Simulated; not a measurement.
**Phonon dispersion of KRuO$_{2}$**

Computed with an electronic-structure code, DFT PBE, scalar-relativistic, plane waves, PAW. Plane waves to 420 eV; Γ-centred k mesh 10×10×8; Gaussian smearing of 0.10 eV. No spin polarisation. Phonons by linear response, acoustic sum rule imposed.

The cell, relaxed at this level:
```
K Ru O
1.0
     3.80150    0.00000    0.00000
     0.00000    3.80150    0.00000
     0.00000    0.00000    4.46341
K Ru O
1 1 2
Direct
  0.50000 0.50000 0.50000
  0.00000 0.00000 0.00000
  0.50000 0.00000 0.00000
  0.00000 0.50000 0.00000
```

The structure comes from a generated guess, relaxed at this level; another structure or a mixture of phases may lie lower. In a metal, frequencies and elastic constants depend on the k mesh and the smearing, soft modes and shear constants most. Some empty bands missed the eigensolver's threshold. The q mesh is coarse, so values between its points are rough.

Force constants from linear response on a 2×2×2 q mesh.

Path: Γ–X–M–Γ–Z–R–A–Z | X–R | M–A. Only the points of the 2×2×2 mesh were computed; the rest is interpolation, which is rough on so few points. On the mesh no mode is imaginary. Distance along the path (Å⁻¹), then the branches (cm⁻¹, negative for imaginary):
```
0.000  0 0 0 123 123 143 314 370 370 445 690 690
0.207  -10 39 82 123 136 141 305 369 381 434 687 687
0.413  20 72 122 122 136 190 274 366 405 408 679 679
0.620  64 95 122 130 137 222 242 363 388 428 670 672
0.826  103 105 118 123 142 186 262 361 381 437 666 669
1.033  103 107 118 128 159 186 250 340 363 448 637 697
1.240  104 114 119 128 187 202 217 300 314 463 610 722
1.446  120 120 125 127 174 189 240 246 267 473 590 740
1.653  120 127 127 146 164 189 189 255 255 476 582 746
1.945  94 115 125 127 184 209 245 265 268 469 597 734
2.237  32 99 123 131 173 206 255 322 356 441 635 711
2.529  -14 65 102 137 138 139 297 361 395 421 673 695
2.821  0 0 0 123 123 143 314 370 370 445 690 690
2.998  20 20 31 121 121 143 313 370 370 444 690 690
3.174  39 39 59 116 116 141 312 371 371 440 690 690
3.349  54 54 80 110 110 138 311 371 371 436 690 690
3.525  60 60 88 107 107 136 311 371 371 434 690 690
3.732  72 78 98 106 116 146 302 370 380 423 687 687
3.939  63 96 105 117 131 198 273 366 400 403 680 680
4.145  69 104 115 118 145 224 249 363 382 424 672 672
4.352  85 104 118 123 154 189 268 362 376 432 668 669
4.558  84 108 119 147 152 189 255 340 359 444 639 698
4.765  89 119 122 150 190 195 218 300 310 460 612 724
4.972  110 126 128 150 169 191 234 244 264 470 592 741
5.178  129 131 131 145 164 192 192 250 250 473 584 748
5.470  87 124 130 144 175 211 244 262 265 466 599 736
5.763  50 117 122 132 158 215 254 320 350 438 636 712
6.055  69 102 102 112 118 157 295 360 394 411 674 695
6.347  60 60 88 107 107 136 311 371 371 434 690 690
6.435  103 104 118 123 143 186 262 361 381 437 666 669
6.611  98 103 118 123 147 186 264 361 380 436 667 669
6.787  90 103 118 123 151 188 266 362 378 434 668 669
6.963  86 104 118 123 153 189 268 362 377 432 668 669
7.051  120 127 127 146 164 189 189 255 255 476 582 746
7.227  121 127 127 146 164 190 190 254 254 476 582 746
7.403  124 129 129 145 164 190 190 253 253 474 583 747
7.579  128 130 130 145 164 192 192 251 251 473 584 747
7.755  129 131 131 145 164 192 192 250 250 473 584 748
```

Cost: the PBE phonon run behind this needed 8.6 min on 3 threads of Intel Xeon Platinum 8259CL (Skylake/Cascade Lake), with a peak memory of 1.2 GiB. Launch command: `dft run input.yaml --threads 3 --pin off --max-ram 7680MiB --backend cpu --events-out ev --progress --plain --runs-dir out`. The host was shared, so the time is rough. The program was a development build.
